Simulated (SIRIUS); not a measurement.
# Checks by hand on Cu (Fm-3m, 1 atom in the cell; from Materials Project mp-30)

```yaml
crystal:
  lattice:
    - [0.00000, 1.78872, 1.78872]
    - [1.78872, 0.00000, 1.78872]
    - [1.78872, 1.78872, 0.00000]
  atoms:
    - { symbol: Cu, position: [0.00000, 0.00000, 0.00000] }
```

Method: PBE, GBRV PBE ultrasoft pseudopotentials (plane waves; SIRIUS).

Main settings: parameters.ngridk = 16 16 16; parameters.xc_functionals = [XC_GGA_X_PBE, XC_GGA_C_PBE]; parameters.gk_cutoff = 6.325 1/bohr; parameters.pw_cutoff = 14.143 1/bohr; parameters.smearing = fermi_dirac; parameters.smearing_width = 0.00183747 Ha; potentials = GBRV PBE ultrasoft pseudopotentials; parameters.electronic_structure_method = pseudopotential.

The structure comes from a collection of computed structures, made at another level of theory; the collection holds predicted forms beside known ones.

The cell holds 77.2 bohr³ and the plane-wave cutoff is 40.0 Ry.

### Question
How many plane waves does a k-point need, and how does the count grow with the cutoff?

### Answer
In Rydberg units |k + G|² ≤ E, a sphere of radius √40.0 = 6.325 bohr⁻¹. Each G takes (2π)³/V of reciprocal space, so N = V E^(3/2)/(6π²) = 77.2 × 253.0/59.218 = 330. The program's largest count at a k-point is 343; single k-points scatter about the estimate. The count grows as E^(3/2): 20 % more cutoff means 31 % more plane waves.

The cell was also run at V = 11.332 Å³ (F = -5493.68753 eV, P = 8.96 GPa) and V = 11.560 Å³ (F = -5493.69821 eV, P = 5.40 GPa), scaled uniformly; the base has V = 11.446 Å³, P = 7.12 GPa and F₀ = -5493.69349 eV.

### Question
Check the pressure against the energies, and estimate the bulk modulus and the volume of zero pressure.

### Answer
P = −dF/dV ≈ −(-0.01068 eV)/(0.228 Å³) = 0.04684 eV/Å³; times 160.218 GPa per eV/Å³ this is 7.50 GPa, against 7.12 GPa from the stress tensor. B = −V dP/dV ≈ −11.446 × (-3.56 GPa)/(0.228 Å³) = 179 GPa at this volume. The curvature of the energies, B = V (F₊ + F₋ − 2F₀)/(ΔV/2)², gives 175 GPa. To first order the pressure vanishes at V0 ≈ V(1 + P/B) = 11.90 Å³, so all lengths change by about 1.31 %. Shape and fractional positions were held, which usually makes B too large where they are free.
